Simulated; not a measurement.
Here is the system:

LaWN3:
Space group R3c, hexagonal axes (No. 161); a = b = 5.648 Å, c = 13.730 Å, α = β = 90.00°, γ = 120.00°

| atom | site | symmetry | x | y | z |
|---|---|---|---|---|---|
| La | 6a | 3. | 0.0000 | 0.0000 | 0.0368 |
| W | 6a | 3. | 0.0000 | 0.0000 | 0.2855 |
| N | 18b | 1 | 0.0026 | 0.5528 | 0.0531 |
(The calculation used a cell of 10 atoms; values per cell refer to that cell.)

This is the PBEsol-relaxed structure.

Question: All from PBEsol (plane waves, PAW), unless another level is named. Estimate the formation energy from the elements (no fitted shifts).

Answer: -1.14 eV/atom.

Question: Next, the gap with spin–orbit coupling?

Answer: 0.93 eV.

Question: Next, the hole effective mass?

Answer: 1.00, 2.3, 2.6 mₑ (principal values).

Question: Give the weight of the valence-edge state by species (Voronoi cells).

Answer: N 89 %, La 8 %, W 2 %.

Question: What about the weight of the conduction-edge state by species (Voronoi cells)?

Answer: N 53 %, W 38 %, La 9 %.

Question: Predict the valence-band maximum.

Answer: at F.

The workflow started from a Materials Project entry (that database holds measured and hypothetical structures alike); the Crystallography Open Database copy checked does not list it. Whether it is the stable phase at ambient conditions was not checked. The cell was relaxed with PBEsol under the symmetry of its start; phonons on a q-mesh show no instability. No spin polarisation was allowed. The references are the lowest solids computed at this level, not always the standard phases (solids in place of the gases). Spin–orbit coupling is left out wherever it is not named.

Potentials: the later of the program's two PAW sets.
